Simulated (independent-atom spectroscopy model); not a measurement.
Simulated survey. Each area is atoms × Dirac-Hartree-Slater cross section × dipole angular factor (unpolarised light) × TPP-2M mean free path, with flat transmission and tabulated elemental binding energies, so there are no chemical shifts. The TPP-2M gap parameter is set to 0, which shortens the paths if the solid is an insulator. The tabulated P 2p energy lies about 5 eV above that of elemental phosphorus, near the values of phosphates. Listed are full shells bound by more than 14 eV, with kinetic energy above 150 eV and area above 1 % of the strongest (a doublet is listed only if both partners pass the cuts on binding and kinetic energy, and then whole if its stronger partner passes 1 %); Auger lines and the 2s levels of N, O and F are left out, and shallow levels are bands in real solids. Conditions: photon energy 1486.7 eV, 90° between source and analyser; density 2.155 g/cm³.

Problem. Every element of the compound shows at least one peak. Which elements are present, and in what ratio?

```
binding energy (eV)  relative intensity
               16.2                 2.9
               54.7                 1.5
              135.3                16.4
              136.2                 8.4
              162.5                68.2
              163.6                34.8
              189.3                28.2
              230.9               100.0
```

In this model the signal per atom, relative to the largest, is 0.845 for the peak at 189.3, 0.0435 for the peak at 54.7, 1.00 for the peak at 230.9.

Solution. LiPS₃. Assignments: 16.2 P 3s, 54.7 Li 1s, 135.3 P 2p3/2, 136.2 P 2p1/2, 162.5 S 2p3/2, 163.6 S 2p1/2, 189.3 P 2s, 230.9 S 2s. Intensity over signal per atom gives P 28.2/0.845 ≈ 33, Li 1.5/0.0435 ≈ 33, S 100.0/1.00 ≈ 100, in the ratio 1 : 1 : 3.
